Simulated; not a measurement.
GaAs in space group P6_3mc (No. 186; Pearson symbol hP12) under volume change, DFT-PBE with PAW potentials, shape and atoms relaxed at each volume.

| V (Å³/atom) | E − E(relaxed) (meV/atom) | P (GPa) | gap on the k-mesh (eV) |
|---|---|---|---|
| 21.560 | 43.6 | 7.16 | 0.87 |
| 22.271 | 18.2 | 4.36 | 0.62 |
| 22.981 | 4.3 | 1.99 | 0.39 |
| 23.692 | 0.0 | 0.00 | 0.17 |
| 24.403 | 3.8 | -1.62 | 0.00 |
| 25.114 | 14.2 | -3.04 | 0.00 |
| 25.824 | 30.4 | -4.22 | 0.00 |

### Question
What does a third-order Birch–Murnaghan fit give for V₀, B₀ and B′?

### Answer
V₀ = 23.70 Å³/atom, B₀ = 60.3 GPa, B′ = 4.8.

The cell is a constructed one: a structure type filled with these elements; the Crystallography Open Database copy checked does not list it. It is not the phase usual at ambient conditions (space group No. 216). The PBE relaxation kept the symmetry of its start; its stability against distortions is not shown here. Spin–orbit coupling is left out wherever it is not named.

Potentials: the later of the program's two PAW sets.
